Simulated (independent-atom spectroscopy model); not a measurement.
**Ion backscattering of TbB₂Ir₂**

Material: TbB₂Ir₂, density 12.812 g/cm³ (from a DFT-relaxed cell). Simulated ion backscattering from a thin film (Rutherford cross sections with L'Ecuyer screening, mean atomic weights, no energy loss or resonances); ideal resolution, and atoms about as light as the ion give no peak.

Input settings:

```yaml
task: "rbs"
elements: ["Tb", "B", "Ir"]
counts: [1, 2, 2]
density: 12.812   # g/cm^3
ion: "He"
ion_energy: 2.0   # MeV
scattering_angle: 170   # deg
```

Conditions: 2 MeV ⁴He ions, scattering angle 170°.

```csv
energy (keV),assignment,relative intensity,kinematic factor,cross section (b/sr)
427,B,0.32,0.2136,0.0246
1810,Tb,35.7,0.9048,5.48
1841,Ir,100.0,0.9207,7.67
```

Q: How do the shares of the listed intensity compare with the atomic fractions?

A: Ir: 73.5 % of the intensity, 40.0 % of the atoms; Tb: 26.3 % of the intensity, 20.0 % of the atoms; B: 0.2 % of the intensity, 40.0 % of the atoms. The Rutherford cross section grows roughly as Z².
